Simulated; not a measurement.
Relaxed RuSi (CsCl type):

```yaml
crystal:
  lattice:
    - [5.78688, 0.00000, 0.00000]
    - [0.00000, 2.89344, 0.00000]
    - [0.00000, 0.00000, 2.89344]
  atoms:
    - { symbol: Si, position: [0.25000, 0.50000, 0.50000] }
    - { symbol: Si, position: [0.75000, 0.50000, 0.50000] }
    - { symbol: Ru, position: [0.00000, 0.00000, 0.00000] }
    - { symbol: Ru, position: [0.50000, 0.00000, 0.00000] }
```

The atoms are displaced by Q × the pattern below (from a DFPT mode at X = (0.5, 0.0, 0.0), largest move 1; Q in Å), at fixed cell. (q is in reciprocal vectors of the primitive cell; the cell shown is doubled to hold the pattern.)

```json
[
 {"atom": "Ru3", "x": "1.000", "y": "0.000", "z": "0.000"},
 {"atom": "Ru4", "x": "-1.000", "y": "0.000", "z": "0.000"}
]
```

Atoms not listed stay in place.

Method: LDA (plane waves to 420 eV, PAW, scalar-relativistic). k mesh 8×16×16 (Γ-centred), Fermi-Dirac smearing 0.05 eV. E stands for the smeared free energy. With partly filled bands, energies and forces of such displacements shift with the k mesh and the smearing. RuSi is run without spin polarisation. RuSi was relaxed with its symmetry unable to fall. This structure of RuSi comes from the Materials Project and wasn't matched to a measured cell, so whether it has been observed is unchecked; the measured ambient cells at hand have space group No. 198. The zero of ΔE is the undisplaced structure. The last digit holds for this mesh only.

```csv
Q (Å),ΔE (meV/cell)
-0.180,881.4
-0.150,605.0
-0.120,withheld
-0.090,216.5
-0.060,96.5
-0.030,24.0
0.000,0.0
0.030,24.0
0.060,96.5
0.090,216.5
0.120,withheld
0.150,605.0
0.180,881.4
```

Problem. Fit an even polynomial form (powers 2, 4, 6) to the given rows and predict ΔE at Q = 0.120.

Solution. Least squares on the 11 given rows: ΔE = (26810)·Q² + (-16490)·Q⁴ + (880800)·Q⁶, in meV/cell with Q in Å; root-mean-square residual 0.10 meV/cell. At 0.120 the fit gives 385.3 meV/cell; the calculation gives 385.1 meV/cell, so the interpolation is off by 0.2 (+0.1 %). The quadratic term alone would give 386.1 meV/cell.

(For displaced atoms, the force is minus the slope of the energy, and its curvature is a force constant, which sets phonon frequencies.)
